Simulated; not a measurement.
Input:

Input:
```yaml
crystal:
  lattice:
    - [-1.6494335036, 1.6494335036, 1.6494335036]
    - [1.6494335036, -1.6494335036, 1.6494335036]
    - [1.6494335036, 1.6494335036, -1.6494335036]
  atoms:
    - { symbol: Ta, position: [0.0, 0.0, 0.0] }
kpoints:
  mp_grid: { grid: [17, 17, 17] }
hamiltonian:
  xc: r2scan
  dispersion: d4
  pseudopotentials: { paw: { folder: ./paw }, kind: paw }
scf:
  occupations: { method: gaussian, width: 0.1 }
relax:
  f_tol: 0.01
  max_steps: 60
  cell: { stress_tol: 0.015 }
output: { eigenvalues: true }
```

Output (shortened):

```
Pseudopotential: Ta, paw, valence charge 13
Functional definition: r2SCAN
Crystal: 1 atoms, lattice volume = 17.950 Å³
Basis set: ecut = 500 eV, 459 PW (Γ), exchange–correlation on 96×96×96 points (64 copies of the dense FFT grid, shifted against one another)
Bands: 11, of which v1, the nominal top of the filled ones, is band 7 counted from 1 (6 counted from 0)
Symmetry: 48 space group operations
Space group: Im-3m (ITA 229), of the structure as read, at distance tolerance 2.6e-5 Å
k-points: 165 of 4913
iter 1 solved again at ethr=2.18e-3 eV; its pass at ethr=3.10e-3 eV (dr2=2.84e-1 eV) is discarded
SCF iter   1: F=—  HF=-9945.273577 eV  |F-HF|=—  |Δ(HF+E_count)|=         —  Δρ=4.00e-2  dr2=2.85e-1  dr2_τ=1.65e-2  ethr=2.18e-3  ⟨swp⟩=1.0  Hψ=12575  notcnv=0
preconditioner: auto → none
SCF iter   2: F=—  HF=-9945.263183 eV  |F-HF|=—  |Δ(HF+E_count)|=   1.04e-2  Δρ=1.76e-2  dr2=2.97e-2  dr2_τ=1.03e-2  ethr=2.18e-3  ⟨swp⟩=2.1  Hψ=3315  notcnv=0  defer=1
SCF iter   3: F=—  HF=-9945.272604 eV  |F-HF|=—  |Δ(HF+E_count)|=   9.42e-3  Δρ=5.11e-3  dr2=1.57e-3  dr2_τ=2.68e-4  ethr=2.28e-4  ⟨swp⟩=3.0  Hψ=3454  notcnv=0  defer=1
SCF iter   4: F=—  HF=-9945.274165 eV  |F-HF|=—  |Δ(HF+E_count)|=   1.56e-3  Δρ=3.95e-4  dr2=9.01e-6  dr2_τ=1.13e-6  ethr=1.21e-5  ⟨swp⟩=2.9  Hψ=2998  notcnv=0  defer=1
SCF iter   5: F=—  HF=-9945.274182 eV  |F-HF|=—  |Δ(HF+E_count)|=   1.69e-5  Δρ=4.13e-5  dr2=1.70e-7  dr2_τ=1.74e-8  ethr=6.93e-8  ⟨swp⟩=2.0  Hψ=2711  notcnv=0  defer=1
SCF iter   6: F=-9945.274182 eV  HF=-9945.274182 eV  |F-HF|=2.22e-9  |Δ(HF+E_count)|=   1.49e-8  Δρ=4.83e-6  dr2=1.59e-9  dr2_τ=1.72e-10  ethr=7.69e-10  ⟨swp⟩=5.4  Hψ=7995  notcnv=0
SCF 1 converged in 6 iterations: F = -9945.274182 eV  dr2 = 1.59e-9
relax step   1: F+E_penalty+E_count = -9945.27418164 eV  Δ(F+E_penalty+E_count) = +0.000e0 eV  max|allowed force component| = 0.000e0 eV/Å  Δτ_max = 0.0000 Å  P = +0.361 GPa  Ω = 17.950 Å³  (6 SCF iters, dr2 threshold 1.00e-7 eV, accepted)
Crystal: 1 atoms, lattice volume = 18.077 Å³
iter 1 solved again at ethr=1.41e-7 eV; its pass at ethr=3.10e-3 eV (dr2=1.83e-5 eV) is discarded
SCF iter   1: F=—  HF=-9945.272967 eV  |F-HF|=—  |Δ(HF+E_count)|=         —  Δρ=3.53e-4  dr2=1.63e-5  dr2_τ=7.21e-4  ethr=1.41e-7  ⟨swp⟩=2.0  Hψ=12083  notcnv=0
preconditioner: auto → none
SCF iter   2: F=—  HF=-9945.273878 eV  |F-HF|=—  |Δ(HF+E_count)|=   9.11e-4  Δρ=1.13e-4  dr2=7.75e-7  dr2_τ=8.96e-7  ethr=1.25e-7  ⟨swp⟩=2.0  Hψ=2894  notcnv=0
SCF iter   3: F=—  HF=-9945.273879 eV  |F-HF|=—  |Δ(HF+E_count)|=   1.74e-6  Δρ=6.70e-5  dr2=2.78e-7  dr2_τ=6.07e-8  ethr=7.69e-10  ⟨swp⟩=6.4  Hψ=8863  notcnv=0
SCF iter   4: F=-9945.273880 eV  HF=-9945.273880 eV  |F-HF|=5.24e-10  |Δ(HF+E_count)|=   3.88e-7  Δρ=3.47e-6  dr2=1.53e-9  dr2_τ=2.27e-10  ethr=7.69e-10  ⟨swp⟩=5.3  Hψ=8306  notcnv=0
SCF 2 converged in 4 iterations: F = -9945.273880 eV  dr2 = 1.53e-9
relax step   2: F+E_penalty+E_count = -9945.27387980 eV  Δ(F+E_penalty+E_count) = +3.018e-4 eV  max|allowed force component| = 0.000e0 eV/Å  Δτ_max = 0.0000 Å  P = -1.052 GPa  Ω = 18.077 Å³  energy of the carried Pulay correction = -2.573e-5 eV  (4 SCF iters, …
Crystal: 1 atoms, lattice volume = 17.982 Å³
iter 1 solved again at ethr=7.94e-8 eV; its pass at ethr=3.10e-3 eV (dr2=1.03e-5 eV) is discarded
SCF iter   1: F=—  HF=-9945.273712 eV  |F-HF|=—  |Δ(HF+E_count)|=         —  Δρ=2.66e-4  dr2=9.27e-6  dr2_τ=3.98e-4  ethr=7.94e-8  ⟨swp⟩=2.0  Hψ=12092  notcnv=0
preconditioner: auto → none
SCF iter   2: F=—  HF=-9945.274210 eV  |F-HF|=—  |Δ(HF+E_count)|=   4.98e-4  Δρ=8.25e-5  dr2=4.06e-7  dr2_τ=5.34e-7  ethr=7.13e-8  ⟨swp⟩=2.0  Hψ=2893  notcnv=0
SCF iter   3: F=—  HF=-9945.274211 eV  |F-HF|=—  |Δ(HF+E_count)|=   5.82e-7  Δρ=4.89e-5  dr2=1.45e-7  dr2_τ=3.26e-8  ethr=3.13e-9  ⟨swp⟩=2.8  Hψ=2652  notcnv=0
SCF iter   4: F=—  HF=-9945.274211 eV  |F-HF|=—  |Δ(HF+E_count)|=   2.05e-7  Δρ=2.61e-6  dr2=8.95e-10  dr2_τ=1.69e-10  ethr=1.12e-9  ⟨swp⟩=2.2  Hψ=2631  notcnv=0
SCF iter   5: F=—  HF=-9945.274211 eV  |F-HF|=—  |Δ(HF+E_count)|=  9.82e-11  Δρ=1.18e-6  dr2=1.50e-10  dr2_τ=1.21e-11  ethr=6.89e-12  ⟨swp⟩=2.4  Hψ=2897  notcnv=0
SCF iter   6: F=—  HF=-9945.274211 eV  |F-HF|=—  |Δ(HF+E_count)|=  5.28e-11  Δρ=4.29e-7  dr2=1.69e-11  dr2_τ=1.04e-12  ethr=1.16e-12  ⟨swp⟩=2.0  Hψ=2638  notcnv=0
SCF iter   7: F=—  HF=-9945.274211 eV  |F-HF|=—  |Δ(HF+E_count)|=  2.18e-11  Δρ=1.13e-7  dr2=1.23e-12  dr2_τ=9.70e-14  ethr=1.30e-13 (applied; sched 1.00e-12)  ⟨swp⟩=3.0  Hψ=2950  notcnv=0
SCF iter   8: F=-9945.274211 eV  HF=-9945.274211 eV  |F-HF|=1.82e-12  |Δ(HF+E_count)|=  7.28e-12  Δρ=2.91e-8  dr2=9.03e-14  dr2_τ=7.14e-15  ethr=1.00e-12  ⟨swp⟩=4.1  Hψ=5676  notcnv=0
SCF 3 converged in 8 iterations: F = -9945.274211 eV  dr2 = 9.03e-14
relax step   3: F+E_penalty+E_count = -9945.27421126 eV  Δ(F+E_penalty+E_count) = -2.962e-5 eV  max|allowed force component| = 0.000e0 eV/Å  Δτ_max = 0.0000 Å  P = -0.002 GPa  Ω = 17.982 Å³  energy of the carried Pulay correction = -6.566e-6 eV  (8 SCF iters, accepted)
Crystal: 1 atoms, lattice volume = 17.982 Å³
iter 1 solved again at ethr=6.69e-9 eV; its pass at ethr=3.10e-3 eV (dr2=8.69e-7 eV) is discarded
SCF iter   1: F=—  HF=-9945.274216 eV  |F-HF|=—  |Δ(HF+E_count)|=         —  Δρ=2.40e-6  dr2=1.20e-10  dr2_τ=1.22e-9  ethr=6.69e-9  ⟨swp⟩=3.0  Hψ=15181  notcnv=0
preconditioner: auto → none
SCF iter   2: F=—  HF=-9945.274216 eV  |F-HF|=—  |Δ(HF+E_count)|=  6.60e-10  Δρ=1.12e-6  dr2=2.48e-11  dr2_τ=4.04e-11  ethr=9.21e-13 (applied; sched 1.00e-12)  ⟨swp⟩=2.9  Hψ=3169  notcnv=0
SCF iter   3: F=—  HF=-9945.274216 eV  |F-HF|=—  |Δ(HF+E_count)|=  2.36e-11  Δρ=1.44e-7  dr2=1.26e-12  dr2_τ=1.21e-12  ethr=1.91e-13 (applied; sched 1.00e-12)  ⟨swp⟩=2.5  Hψ=2499  notcnv=0
SCF iter   4: F=-9945.274216 eV  HF=-9945.274216 eV  |F-HF|=5.46e-12  |Δ(HF+E_count)|=  1.82e-12  Δρ=3.68e-8  dr2=6.49e-14  dr2_τ=5.46e-14  ethr=1.00e-12  ⟨swp⟩=4.6  Hψ=5842  notcnv=0
SCF 4 converged in 4 iterations: F = -9945.274216 eV  dr2 = 6.49e-14
relax step   4: F+E_penalty+E_count = -9945.27421589 eV  Δ(F+E_penalty+E_count) = -4.627e-6 eV  max|allowed force component| = 0.000e0 eV/Å  Δτ_max = 0.0000 Å  P = -0.002 GPa  Ω = 17.982 Å³  stress off target by 1.94e-3 GPa  SCF on the basis re-selected at …
basis re-selected at this cell: Δ(F+E_penalty+E_count) = -4.627e-6 eV, ΔP = +0.000 GPa vs the last step
SCF converged after 4 iterations
Stability not checked: this state was not tested for a lower state beside it, because too few of the mixer's solves of this state at the end of the SCF gave a …
Free energy (F): -9945.274216 eV
Harris-Foulkes:  -9945.274216 eV  (|F-HF|=5.46e-12)
Internal energy: -9945.267641 eV  (E = F + TS)
E sigma→0 (E₀):  -9945.270929 eV
Entropy (-TS):   -0.006575 eV (-6.575 meV/atom)
Fermi energy:    18.383294 eV
--- Per-component energies (eV) ---
  E_band       = -117.589326
  E_kinetic    = 394.426246
  E_local      = -546.903958  (includes V_loc(G=0)·N_el)
  E_nonlocal   = -10.418127
  E_hartree    = 198.248037
  E_xc         = -305.454768
  E_vxc        = -259.878028  (∫ρ·V_xc dr)
  E_paw        = -8332.802020  (= ΣΔE_a)
  E_vpaw       = -104.338332  (= ΣTr[D̂ρ^β])
  E_aug_tail   = 0.000064  (compensation charges beyond the density's cutoff)
  E_vtau       = 13.026732  (kinetic-family band-sum trace: ∫τ·v_τ [+ j·A + Jᵃ·Aᵃ] dr)
  E_ewald      = -1341.508586
  E_disp       = -0.097991  (pairwise vdW)
  E_core_change = -0.756538  (= ΣΔE_core)
  E_smearing   = -0.006575  (= −TS)
  E_closure    =  0.000000  (closes the sum)
  Σ components = -9945.274216   (vs F -9945.274216, Δ=0.00e0)
  [band-id]    e_kinetic+e_local+e_nonlocal+2·e_hartree+e_vxc+e_vpaw+e_augmentation_tail+e_vtau = -117.589331   (vs E_band -117.589326, Δ=-5.50e-6)
--- Forces (eV/Å), atoms counted from 1 ---
  atom   1  Ta     0.00000000     0.00000000     0.00000000
  max |Σ_I F_I| component: 0.0 eV/Å
--- Stress (GPa, compression-positive) ---
       -0.001938       0.000000       0.000000
        0.000000      -0.001938       0.000000
        0.000000       0.000000      -0.001938
  P = ⅓ Tr σ = -0.0019 GPa (-0.019 kbar)
--- Band table (eV; the first three rows and the last of 165) ---
  k-point 0: bands = ["-50.5026", "-15.7431", "-15.7431", "-15.7431", "10.0602", "19.2239", "19.2239", "19.2239", "22.7213", "22.7213", "33.6284"]
  k-point 1: bands = ["-50.4983", "-15.7891", "-15.7571", "-15.7434", "10.2221", "19.1158", "19.1905", "19.3809", "22.5414", "22.7192", "33.7755"]
  k-point 2: bands = ["-50.4860", "-15.9192", "-15.7970", "-15.7442", "10.6893", "18.8214", "19.0497", "19.8463", "22.1833", "22.7242", "34.1372"]
  k-point 164: bands = ["-50.2816", "-16.6093", "-16.6010", "-16.6010", "14.4661", "14.4839", "24.9618", "24.9618", "25.4369", "27.0886", "27.9987"]
--- Relaxed structure (3 steps of the walk, 2 accepted, 1 SCFs on fresh bases) ---
  F+E_penalty+E_count = -9945.27421589 eV   max|allowed force component| = 0.000e0 eV/Å   (the final SCF, on the basis selected at the relaxed cell)
  cell:  # Å, volume = 17.9823 Å³
    - [-1.6504218787164697, 1.6504218787164697, 1.6504218787164697]
    - [1.6504218787164697, -1.6504218787164697, 1.6504218787164697]
    - [1.6504218787164697, 1.6504218787164697, -1.6504218787164697]
  atoms:
    - { symbol: Ta, position: [0.0, 0.0, 0.0] }
```

Cost: very roughly 23 core-seconds on shared cores.

The cell was relaxed with r²SCAN+D4 under the symmetry of its start. No spin polarisation was allowed. The pairwise dispersion correction was not fitted to metals. Scalar-relativistic: spin–orbit coupling is off unless named, which matters more the heavier the elements.

Potentials: the earlier of the program's two PAW sets. The files were generated under PBE; for other functionals the program regenerates the frozen cores, and for LDA and PBEsol the local potential too.

The program is a plane-wave DFT code.
